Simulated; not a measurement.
Input file for the program:

Input:
```yaml
crystal:
  lattice:
    - [-1.6028455374, 1.6028455374, 2.510952697]
    - [1.6028455374, -1.6028455374, 2.510952697]
    - [1.6028455374, 1.6028455374, -2.510952697]
  atoms:
    - { symbol: In, position: [0.0, 0.0, 0.0] }
kpoints:
  mp_grid: { grid: [18, 18, 18] }
  band_path:
    path:
      - [[0.0, 0.0, 0.0], [0.0, 0.0, 0.5], [0.25, 0.25, 0.25], [0.0, 0.5, 0.0], [0.0, 0.0, 0.0], [0.5, 0.5, -0.5], [0.3518699964, 0.6481300036, -0.3518699964]]  # Γ-X-P-N-Γ-M-S
      - [[-0.3518699964, 0.3518699964, 0.3518699964], [0.0, 0.0, 0.0]]  # S_0-Γ
      - [[0.0, 0.0, 0.5], [-0.2037399929, 0.2037399929, 0.5]]  # X-R
      - [[0.5, 0.5, -0.2037399929], [0.5, 0.5, -0.5]]  # G-M
    npoints: 12
hamiltonian:
  xc: r2scan
  dispersion: d4
  pseudopotentials: { kind: paw }
scf:
  n_extra_bands: 8
  convergence: { dr2_threshold: 0.0000000001 }
  occupations: { method: gaussian, width: 0.1 }
checkpoint: { write: metal.run }
output:
  forces: true
  stress: true
  eigenvalues: true
  cutoff_correction: 700 eV
  dos:
    e_range: [-15.0, 12.0]
    de: 0.05
    nscf_kmesh: { grid: [27, 27, 27] }
    projected: { site_lists: { cell: [In] } }
```

Output (shortened):

```
Pseudopotential: In, paw, valence charge 13
Functional definition: r2SCAN
Crystal: 1 atoms, lattice volume = 25.804 Å³
Basis set: ecut = 500 eV, 657 PW (Γ), exchange–correlation on 100×100×100 points (64 copies of the dense FFT grid, shifted against one another)
Bands: 15, of which v1, the nominal top of the filled ones, is band 7 counted from 1 (6 counted from 0)
Symmetry: 16 space group operations
Space group: I4/mmm (ITA 139), of the structure as read, at distance tolerance 3.0e-5 Å
k-points: 480 of 5832
SCF iter   1: F=—  HF=-5611.932330 eV  |F-HF|=—  |Δ(HF+E_count)|=         —  Δρ=7.96e-3  dr2=8.44e-3  dr2_τ=1.40e-3  ethr=1.77e-3  ⟨swp⟩=5.0  Hψ=40377  notcnv=0  defer=323
preconditioner: auto → none
SCF iter   2: F=—  HF=-5611.936751 eV  |F-HF|=—  |Δ(HF+E_count)|=   4.42e-3  Δρ=3.71e-3  dr2=1.85e-3  dr2_τ=7.54e-5  ethr=6.50e-5  ⟨swp⟩=2.9  Hψ=16283  notcnv=0  defer=1528
SCF iter   3: F=—  HF=-5611.936703 eV  |F-HF|=—  |Δ(HF+E_count)|=   4.79e-5  Δρ=3.61e-4  dr2=1.94e-5  dr2_τ=1.06e-6  ethr=1.42e-5  ⟨swp⟩=3.0  Hψ=8781  notcnv=0  defer=1528
SCF iter   4: F=—  HF=-5611.936721 eV  |F-HF|=—  |Δ(HF+E_count)|=   1.86e-5  Δρ=7.84e-5  dr2=1.27e-6  dr2_τ=6.79e-8  ethr=1.49e-7  ⟨swp⟩=3.0  Hψ=8833  notcnv=0  defer=1528
SCF iter   5: F=—  HF=-5611.936723 eV  |F-HF|=—  |Δ(HF+E_count)|=   1.24e-6  Δρ=1.87e-5  dr2=4.41e-8  dr2_τ=3.39e-9  ethr=9.80e-9  ⟨swp⟩=2.1  Hψ=8567  notcnv=0  defer=1528
SCF iter   6: F=—  HF=-5611.936723 eV  |F-HF|=—  |Δ(HF+E_count)|=   8.22e-8  Δρ=3.17e-6  dr2=2.78e-9  dr2_τ=4.37e-11  ethr=3.40e-10  ⟨swp⟩=2.0  Hψ=8752  notcnv=0  defer=1528
SCF iter   7: F=-5611.936723 eV  HF=-5611.936723 eV  |F-HF|=5.46e-11  |Δ(HF+E_count)|=   4.53e-9  Δρ=4.47e-7  dr2=4.75e-11  dr2_τ=1.92e-12  ethr=1.00e-12  ⟨swp⟩=8.6  Hψ=39246  notcnv=0
SCF 1 converged in 7 iterations: F = -5611.936723 eV  dr2 = 4.75e-11
NSCF: frozen V_eff on 112 k-points
NSCF: frozen V_eff on 1470 k-points
SCF converged after 7 iterations
Free energy (F): -5611.936723 eV
Harris-Foulkes:  -5611.936723 eV  (|F-HF|=5.46e-11)
Internal energy: -5611.935248 eV  (E = F + TS)
E sigma→0 (E₀):  -5611.935986 eV
Entropy (-TS):   -0.001474 eV (-1.474 meV/atom)
Estimated correction to a cutoff of 700 eV: -0.000462 eV
Fermi energy:    10.416172 eV
--- Per-component energies (eV) ---
  E_band       = -28.643603
  E_kinetic    = 241.459200
  E_local      = -1069.099145  (includes V_loc(G=0)·N_el)
  E_nonlocal   = 366.597417
  E_hartree    = 420.387343
  E_xc         = -201.586977
  E_vxc        = -107.732464  (∫ρ·V_xc dr)
  E_paw        = -4181.578906  (= ΣΔE_a)
  E_vpaw       = -308.289847  (= ΣTr[D̂ρ^β])
  E_aug_tail   = 0.000008  (compensation charges beyond the density's cutoff)
  E_vtau       = 7.646584  (kinetic-family band-sum trace: ∫τ·v_τ [+ j·A + Jᵃ·Aᵃ] dr)
  E_ewald      = -1188.962983
  E_disp       = -0.116751  (pairwise vdW)
  E_core_change = 0.965546  (= ΣΔE_core)
  E_smearing   = -0.001474  (= −TS)
  E_closure    = 0.000000  (closes the sum)
  Σ components = -5611.936723   (vs F -5611.936723, Δ=0.00e0)
  [band-id]    e_kinetic+e_local+e_nonlocal+2·e_hartree+e_vxc+e_vpaw+e_augmentation_tail+e_vtau = -28.643562   (vs E_band -28.643603, Δ=4.06e-5)
--- Forces (eV/Å), atoms counted from 1 ---
  atom   1  In     0.00000000     0.00000000     0.00000000
  max |Σ_I F_I| component: 0.0 eV/Å
--- Stress (GPa, compression-positive) ---
       -0.003480       0.000000       0.000000
        0.000000      -0.003480       0.000000
        0.000000       0.000000       0.001311
  P = ⅓ Tr σ = -0.0019 GPa (-0.019 kbar)
--- Band table (eV; the first three rows and the last of 480) ---
  k-point 0: bands = ["-4.9984", "-4.8348", "-4.8348", "-4.7933", "-4.6291", "0.2718", "21.6862", "21.6862", "21.9744", "22.6233", "25.0242", "25.3247", "25.3247", "25.7961", "27.7486"]
  k-point 1: bands = ["-4.9825", "-4.8431", "-4.8272", "-4.7882", "-4.6362", "0.3742", "20.9568", "21.2724", "21.3202", "22.1174", "25.8435", "25.8470", "26.0118", "26.2269", "28.0646"]
  k-point 2: bands = ["-4.9361", "-4.8671", "-4.8052", "-4.7760", "-4.6559", "0.6830", "19.6225", "19.9905", "20.4823", "21.2200", "26.2371", "26.2457", "27.4503", "27.4552", "27.8543"]
  k-point 479: bands = ["-5.1770", "-5.0309", "-4.5329", "-4.5106", "-4.5106", "7.1110", "7.2988", "15.7347", "15.7347", "19.1499", "19.7291", "34.2618", "36.3104", "36.3104", "36.5977"]
```

Cost: very roughly 70 core-seconds on shared cores.

Symmetry was held in the r²SCAN+D4 relaxation. The pairwise dispersion correction was not fitted to metals. Scalar-relativistic: spin–orbit coupling is off unless named, which matters more the heavier the elements.

Potentials: the later of the program's two PAW sets.

The program is a plane-wave DFT code.
